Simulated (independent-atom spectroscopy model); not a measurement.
Calculated thin-foil intensities (RBEB ionisation, xraylib yields and rates) for an ideal detector. Only a fixed set of main lines is modelled (Kα, Kβ; from Sc Lℓ, Lη, Lα, Lβ1-4,6,15, Lγ1-3; from Gd Mα and Mβ, which are rough), and Siegbahn partners within 80 eV are merged at their weighted mean. Lines under 0.5 % are left out. Conditions: 60 keV beam, spectrum up to 20 keV.

Q: Every element of the compound shows at least one peak. Which elements are present, and in what ratio?

| energy (keV) | relative intensity |
| --- | --- |
| 0.884 | 5.6 |
| 0.907 | 2.0 |
| 1.012 | 100.0 |
| 1.035 | 38.9 |
| 1.107 | 5.2 |
| 2.503 | 3.6 |
| 2.660 | 1.1 |
| 2.838 | 96.0 |
| 2.990 | 35.5 |
| 3.062 | 8.2 |
| 3.087 | 0.67 |
| 3.172 | 7.8 |
| 3.329 | 3.0 |
| 3.553 | 1.4 |
| 4.121 | 2.3 |
| 4.529 | 0.71 |
| 4.649 | 58.8 |
| 5.042 | 25.7 |
| 5.062 | 3.9 |
| 5.143 | 6.0 |
| 5.212 | 0.52 |
| 5.384 | 9.6 |
| 5.792 | 4.3 |
| 6.069 | 2.3 |
| 8.631 | 68.0 |
| 9.572 | 9.3 |

In this model the signal per atom, relative to the largest, is 1.00 for the peak at 1.012, 0.960 for the peak at 2.838, 0.784 for the peak at 4.649.

A: La₃Zn₄Pd₄. Assignments: 0.884 Zn Lℓ, 0.907 Zn Lη, 1.012 Zn Lα1,2, 1.035 Zn Lβ1, 1.107 Zn Lβ3,4, 2.503 Pd Lℓ, 2.660 Pd Lη, 2.838 Pd Lα1,2, 2.990 Pd Lβ1, 3.062 Pd Lβ3,4, 3.087 Pd Lβ6, 3.172 Pd Lβ2,15, 3.329 Pd Lγ1, 3.553 Pd Lγ2,3, 4.121 La Lℓ, 4.529 La Lη, 4.649 La Lα1,2, 5.042 La Lβ1, 5.062 La Lβ4, 5.143 La Lβ3, 5.212 La Lβ6, 5.384 La Lβ2,15, 5.792 La Lγ1, 6.069 La Lγ2,3, 8.631 Zn Kα1,2, 9.572 Zn Kβ1,3. Intensity over signal per atom gives Zn 100.0/1.00 ≈ 100, Pd 96.0/0.960 ≈ 100, La 58.8/0.784 ≈ 75, in the ratio 4 : 4 : 3.
